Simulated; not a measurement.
RaTe (CsCl-type structure)

Level of theory: DFT, PBEsol, scalar-relativistic, no spin polarisation; plane waves to 600 eV with PAW datasets, 6×6×6 k-mesh, Gaussian smearing of 0.05 eV; PAW files: the program's generated set soft_2.

```yaml
crystal:
  lattice:
    - [4.25936, 0.00000, 0.00000]
    - [0.00000, 4.25936, 0.00000]
    - [0.00000, 0.00000, 4.25936]
  atoms:
    - { symbol: Ra, position: [0.00000, 0.00000, 0.00000] }
    - { symbol: Te, position: [0.50000, 0.50000, 0.50000] }
```

This is a trial structure: the heavier alkaline earths' oxides and chalcogenides take the rock-salt structure.

Elastic constants come from the stress of slightly strained cells with relaxed atoms, in GPa, Voigt order xx, yy, zz, yz, xz, xy in the Cartesian frame of the vectors above.

```
79.7 11.3 11.3  0.0  0.0  0.0
11.3 79.7 11.3  0.0  0.0  0.0
11.3 11.3 79.7  0.0  0.0  0.0
 0.0  0.0  0.0 12.3  0.0  0.0
 0.0  0.0  0.0  0.0 12.3  0.0
 0.0  0.0  0.0  0.0  0.0 12.3
```

Problem. Work out the Voigt, Reuss and Hill moduli.

Solution. Voigt: K = (C11 + C22 + C33 + 2(C12 + C13 + C23))/9 = 34 GPa, G = (C11 + C22 + C33 − C12 − C13 − C23 + 3(C44 + C55 + C66))/15 = 21 GPa. Reuss, from the compliances S = C⁻¹: K = 34 GPa, G = 16.5 GPa. Hill means: K = 34 GPa, G = 18.8 GPa.

Problem. And Young's modulus, Poisson's ratio, Pugh's ratio and the anisotropy?

Solution. E = 9KG/(3K + G) = 48 GPa, ν = (3K − 2G)/(6K + 2G) = 0.27, K/G = 1.81 (over the 1.75 that Pugh's rule, made for metals, takes as the line between brittle and ductile), universal anisotropy index 5G_V/G_R + K_V/K_R − 6 = 1.4. The eigenvalues of C are 12.3, 12.3, 12.3, 68, 68, 102 GPa, all positive.

Problem. What sound velocities and Debye temperature follow for a polycrystal?

Solution. With a density of 7.599 g/cm³ (mean mass 176.8 u, 38.64 Å³/atom), K = 34.1 and G = 18.82 GPa from the unrounded constants, v_l = √((K + 4G/3)/ρ) = 2790 m/s and v_t = √(G/ρ) = 1570 m/s. The mean [(1/v_l³ + 2/v_t³)/3]^(−1/3) is 1750 m/s, and θ_D = (ħ/k_B)(6π²/V)^(1/3) v_m ≈ 150 K, with V the volume an atom. This is the low-temperature, elastic estimate.

For a cubic crystal three numbers say it all: C11 = 79.7, C12 = 11.3, C44 = 12.3 GPa. K = (C11 + 2C12)/3 = 34.1 GPa. The two shear moduli are C44 and C′ = (C11 − C12)/2 = 34.2 GPa, so Zener's ratio C44/C′ is 0.36: the crystal is stiffest along ⟨100⟩ and softest along ⟨111⟩. The Cauchy pressure C12 − C44 is -1.0 GPa; pair forces would make it zero if every atom sat on a centre of inversion, as here.

The equation of state, an independent route, gives B0 = 34 GPa, against 34 GPa here.

For elements this heavy, spin–orbit coupling would shift levels and gaps; it isn't included here.

Run time: one of the runs behind this, the PBEsol elastic-constant run (2 atoms in its input), took 9.3 s on 4 threads (processor not recorded). Launch command: `dft run input.yaml --threads 4 --pin off --max-ram 4096MiB --backend cpu --events-out ev --progress --plain --runs-dir out`. The program was a development build.
